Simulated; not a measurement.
Input:

Input:
```yaml
crystal:
  lattice:
    - [3.6769098466, 0.0, 0.0]
    - [-1.8384549233, 3.1842973346, 0.0]
    - [0.0, 0.0, 8.42362]
  atoms:
    - { symbol: Y, position: [0.2802, 0.0, 0.3333333333] }
    - { symbol: Y, position: [0.0, 0.2802, 0.6666666667] }
    - { symbol: Y, position: [0.7198, 0.7198, 0.0] }
    - { symbol: N, position: [0.5111, 0.0, 0.8333333333] }
    - { symbol: N, position: [0.0, 0.5111, 0.1666666667] }
    - { symbol: N, position: [0.4889, 0.4889, 0.5] }
kpoints:
  mp_grid: { grid: [8, 8, 3] }
basis: { xc_grid: 2 }
hamiltonian:
  xc: pbe
  pseudopotentials: { kind: paw }
scf:
  occupations: { method: gaussian, width: 0.05 }
relax:
  f_tol: 0.02
  max_steps: 150
  cell: {}
output: { eigenvalues: true }
```

Output (shortened):

```
Pseudopotential: Y, paw, valence charge 11
Pseudopotential: N, paw, valence charge 5
Functional definition: PBE
Crystal: 6 atoms, lattice volume = 98.627 Å³
Basis set: ecut = 420 eV, 1961 PW (Γ), exchange–correlation on 50×50×120 points (8 copies of the dense FFT grid, shifted against one another)
Bands: 30, of which v1, the nominal top of the filled ones, is band 24 counted from 1 (23 counted from 0)
Symmetry: 6 space group operations
Space group: P3121 (ITA 152), of the structure as read, at distance tolerance 4.6e-5 Å
k-points: 25 of 192 (time reversal used)
SCF 1 converged in 6 iterations: F = -12703.970789 eV  dr2 = 3.86e-8
relax step   1: F+E_penalty+E_count = -12703.97078943 eV  Δ(F+E_penalty+E_count) = +0.000e0 eV  max|allowed force component| = 4.269e0 eV/Å  Δτ_max = 0.0000 Å  P = +7.798 GPa  Ω = 98.627 Å³  (6 SCF iters, dr2 threshold 1.00e-7 eV, accepted)
Crystal: 6 atoms, lattice volume = 96.544 Å³
Basis set: ecut = 420 eV, 1835 PW (Γ), exchange–correlation on 50×50×120 points (8 copies of the dense FFT grid, shifted against one another)
SCF 2 converged in 6 iterations: F = -12706.418375 eV  dr2 = 9.84e-8
relax step   2: F+E_penalty+E_count = -12706.41837504 eV  Δ(F+E_penalty+E_count) = -2.448e0 eV  max|allowed force component| = 2.469e0 eV/Å  Δτ_max = 0.1948 Å  P = -2.175 GPa  Ω = 96.544 Å³  energy of the carried Pulay correction = +3.539e-3 eV  (6 SCF iters, …
Crystal: 6 atoms, lattice volume = 91.208 Å³
Basis set: ecut = 420 eV, 1811 PW (Γ), exchange–correlation on 50×50×120 points (8 copies of the dense FFT grid, shifted against one another)
SCF 3 converged in 6 iterations: F = -12707.670584 eV  dr2 = 7.32e-8
relax step   3: F+E_penalty+E_count = -12707.67058444 eV  Δ(F+E_penalty+E_count) = -1.252e0 eV  max|allowed force component| = 1.477e0 eV/Å  Δτ_max = 0.1966 Å  P = -1.142 GPa  Ω = 91.208 Å³  energy of the carried Pulay correction = +1.296e-2 eV  (6 SCF iters, …
Crystal: 6 atoms, lattice volume = 88.633 Å³
Basis set: ecut = 420 eV, 1727 PW (Γ), exchange–correlation on 50×50×120 points (8 copies of the dense FFT grid, shifted against one another)
SCF 4 converged in 6 iterations: F = -12708.215764 eV  dr2 = 1.52e-7
relax step   4: F+E_penalty+E_count = -12708.21576400 eV  Δ(F+E_penalty+E_count) = -5.452e-1 eV  max|allowed force component| = 3.299e-1 eV/Å  Δτ_max = 0.2000 Å  P = +0.254 GPa  Ω = 88.633 Å³  energy of the carried Pulay correction = +1.770e-2 eV  (6 SCF …
Crystal: 6 atoms, lattice volume = 88.711 Å³
Basis set: ecut = 420 eV, 1739 PW (Γ), exchange–correlation on 50×50×120 points (8 copies of the dense FFT grid, shifted against one another)
SCF 5 converged in 6 iterations: F = -12708.248262 eV  dr2 = 8.86e-8
relax step   5: F+E_penalty+E_count = -12708.24826180 eV  Δ(F+E_penalty+E_count) = -3.250e-2 eV  max|allowed force component| = 1.130e-2 eV/Å  Δτ_max = 0.0616 Å  P = -0.059 GPa  Ω = 88.711 Å³  energy of the carried Pulay correction = +1.755e-2 eV  (6 SCF …
Crystal: 6 atoms, lattice volume = 88.679 Å³
SCF 6 converged in 4 iterations: F = -12708.248451 eV  dr2 = 4.13e-8
relax step   6: F+E_penalty+E_count = -12708.24845062 eV  Δ(F+E_penalty+E_count) = -1.888e-4 eV  max|allowed force component| = 4.703e-4 eV/Å  Δτ_max = 0.0025 Å  P = -0.002 GPa  Ω = 88.679 Å³  energy of the carried Pulay correction = +1.761e-2 eV  (4 SCF …
Crystal: 6 atoms, lattice volume = 88.679 Å³
Basis set: ecut = 420 eV, 1739 PW (Γ), exchange–correlation on 48×48×120 points (8 copies of the dense FFT grid, shifted against one another)
SCF 7 converged in 6 iterations: F = -12708.239893 eV  dr2 = 1.84e-12
relax step   7: F+E_penalty+E_count = -12708.23989310 eV  Δ(F+E_penalty+E_count) = +8.558e-3 eV  max|allowed force component| = 4.889e-4 eV/Å  Δτ_max = 0.0000 Å  P = -0.202 GPa  Ω = 88.679 Å³  stress off target by 2.41e-1 GPa  SCF on the basis re-selected at …
Crystal: 6 atoms, lattice volume = 88.571 Å³
SCF 8 converged in 4 iterations: F = -12708.240164 eV  dr2 = 1.34e-8
relax step   8: F+E_penalty+E_count = -12708.24016372 eV  Δ(F+E_penalty+E_count) = -2.706e-4 eV  max|allowed force component| = 2.846e-5 eV/Å  Δτ_max = 0.0001 Å  P = -0.004 GPa  Ω = 88.571 Å³  energy of the carried Pulay correction = +1.904e-4 eV  (4 SCF …
Crystal: 6 atoms, lattice volume = 88.571 Å³
SCF 9 converged in 4 iterations: F = -12708.240049 eV  dr2 = 3.53e-11
relax step   9: F+E_penalty+E_count = -12708.24004924 eV  Δ(F+E_penalty+E_count) = +1.145e-4 eV  max|allowed force component| = 2.832e-5 eV/Å  Δτ_max = 0.0000 Å  P = -0.007 GPa  Ω = 88.571 Å³  stress off target by 7.02e-3 GPa  SCF on the basis re-selected at …
SCF converged after 4 iterations
Stability not checked: this state was not tested for a lower state beside it, because too few of the mixer's solves of this state at the end of the SCF gave a …
Free energy (F): -12708.240049 eV
Harris-Foulkes:  -12708.240049 eV  (|F-HF|=6.91e-11)
Internal energy: -12708.240038 eV  (E = F + TS)
E sigma→0 (E₀):  -12708.240044 eV
Entropy (-TS):   -0.000011 eV (-0.002 meV/atom)
Fermi energy:    11.929478 eV
--- Per-component energies (eV) ---
  E_band       = -157.649741
  E_kinetic    = 1310.488186
  E_local      = -1828.103231  (includes V_loc(G=0)·N_el)
  E_nonlocal   = 284.108192
  E_hartree    = 562.867177
  E_xc         = -706.619808
  E_vxc        = -834.779526  (∫ρ·V_xc dr)
  E_paw        = -8856.255722  (= ΣΔE_a)
  E_vpaw       = -215.097977  (= ΣTr[D̂ρ^β])
  E_aug_tail   = 0.000288  (compensation charges beyond the density's cutoff)
  E_ewald      = -3474.725121
  E_smearing   = -0.000011  (= −TS)
  E_closure    =  0.000000  (closes the sum)
  Σ components = -12708.240049   (vs F -12708.240049, Δ=0.00e0)
--- Forces (eV/Å), atoms counted from 1 ---
  atom   1  Y      0.00001460     0.00000000     0.00000000
  atom   2  Y     -0.00000730     0.00001264     0.00000000
  atom   3  Y     -0.00000730    -0.00001264     0.00000000
  atom   4  N     -0.00002832     0.00000000     0.00000000
  atom   5  N      0.00001416    -0.00002453     0.00000000
  atom   6  N      0.00001416     0.00002453     0.00000000
  max |Σ_I F_I| component: 0.0 eV/Å
--- Stress (GPa, compression-positive) ---
       -0.007021       0.000000       0.000000
        0.000000      -0.007021       0.000000
        0.000000       0.000000      -0.005552
  P = ⅓ Tr σ = -0.0065 GPa (-0.065 kbar)
--- Band table (eV; the first three rows and the last of 25) ---
  k-point 0: bands = ["-29.0187", "-28.9332", "-28.9332", "-9.5211", "-9.5211", "-8.7420", "-8.7420", "-8.7420", "-8.7420", "-8.6810", "-8.6808", "-8.6808", "-1.0381", "0.2333", "0.2333", "8.5651", "8.5651", "10.0052", "10.0052", "10.0052", "10.0052", …
  k-point 1: bands = ["-29.0055", "-28.9719", "-28.9078", "-9.7365", "-9.1671", "-8.8257", "-8.7596", "-8.7596", "-8.7147", "-8.7147", "-8.6905", "-8.6905", "-0.8341", "-0.3310", "0.6085", "7.8811", "9.6499", "9.6499", "9.7419", "10.6569", "10.6569", …
  k-point 2: bands = ["-29.0039", "-28.9245", "-28.9240", "-9.4901", "-9.4891", "-8.8664", "-8.8328", "-8.8010", "-8.7972", "-8.7327", "-8.7017", "-8.6912", "-0.8129", "0.1510", "0.2097", "8.5969", "8.6789", "9.8607", "10.0151", "10.3150", "10.3354", …
  k-point 24: bands = ["-28.8856", "-28.8772", "-28.8727", "-9.5643", "-9.4040", "-9.4008", "-9.1806", "-9.1765", "-9.0415", "-8.9553", "-8.9244", "-8.8407", "-0.1219", "0.0092", "0.2307", "8.6762", "9.2034", "9.5513", "9.9652", "10.0278", "10.1090", …
--- Relaxed structure (7 steps of the walk, 7 accepted, 2 SCFs on fresh bases) ---
  F+E_penalty+E_count = -12708.24004924 eV   max|allowed force component| = 2.832e-5 eV/Å   (the final SCF, on the basis selected at the relaxed cell)
  cell:  # Å, volume = 88.5707 Å³
    - [3.4694104101078334, 0.0, 0.0]
    - [-1.7347052050539167, 3.004597551307571, 0.0]
    - [0.0, 0.0, 8.49665854083999]
  atoms:
    - { symbol: Y, position: [0.33333205264187815, 7.263657854781589e-19, 0.3333333333333333] }
    - { symbol: Y, position: [8.326672684688674e-17, 0.3333320526418783, 0.6666666666666666] }
    - { symbol: Y, position: [0.6666679473581218, 0.6666679473581218, 0.0] }
    - { symbol: N, position: [0.3333349971517548, 7.263657854781589e-19, 0.8333333333333333] }
    - { symbol: N, position: [1.1102230246251565e-16, 0.33333499715175496, 0.16666666666666666] }
    - { symbol: N, position: [0.6666650028482453, 0.6666650028482453, 0.5000000000000001] }
```

Cost: about 60 core-seconds (a rough figure) on shared cores.

The start is a made-up cinnabar-type cell of YN (P3121). Relaxed with PBE, with the symmetry operations of that start kept, it turned into rock salt (Fm-3m), written here in a hexagonal cell. No spin polarisation was allowed. Scalar-relativistic: spin–orbit coupling is off unless named, which matters more the heavier the elements.

Potentials: the later of the program's two PAW sets.

The program is a plane-wave DFT code.
